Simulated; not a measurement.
SnC:
```yaml
crystal:
  lattice:
    - [3.55331, 0.00000, 0.00000]
    - [-1.77666, 3.07726, 0.00000]
    - [0.00000, 0.00000, 5.81787]
  atoms:
    - { symbol: Sn, position: [0.33333, 0.66667, 0.00025] }
    - { symbol: C, position: [0.66667, 0.33333, 0.12475] }
    - { symbol: Sn, position: [0.66667, 0.33333, 0.50025] }
    - { symbol: C, position: [0.33333, 0.66667, 0.62475] }
```

Relaxed with PBEsol. Special points in fractions of this cell's reciprocal vectors: Γ (0.000, 0.000, 0.000); M (0.500, 0.000, 0.000); K (0.333, 0.333, 0.000); A (0.000, 0.000, 0.500); L (0.500, 0.000, 0.500); H (0.333, 0.333, 0.500).

Q: List the band energies nearest the valence-band maximum at these points for plane-wave PAW PBEsol with spin–orbit coupling.

A: In eV from the valence-band maximum; about four levels below and three above (degenerate sets whole), none deeper than 8.9 eV; points with the same levels are listed once.

```csv
k,below,above
Γ,-0.03 -0.03 0.00 0.00,0.95 0.95 1.76 1.76
M,-2.76 -2.76 -1.28 -1.28,2.14 2.14 3.26 3.26
K,-3.50 -3.50 -3.41 -3.18 -3.18,2.45 2.45 5.30 5.30 5.30 5.30
A,-0.66 -0.66 -0.66 -0.66,2.34 2.34 2.34 2.34
L,-2.23 -2.23 -2.23 -2.23,1.97 1.97 1.97 1.97
H,-1.87 -1.87 -1.83 -1.83,3.34 3.34 3.40 3.40
```

Space group P6_3mc (wurtzite). The start of the workflow was typed in or built on a structure type; neither database checked (COD, Materials Project) lists it. Whether it is the stable phase at ambient conditions was not checked. The PBEsol relaxation kept the symmetry of its start; of distortions, only those at the zone centre were tested. Its formation energy is positive at this level, so the cell may be metastable or incomplete.

Potentials: the earlier of the program's two PAW sets. The files were generated under PBE; for other functionals the program regenerates the frozen cores, and for LDA and PBEsol the local potential too.
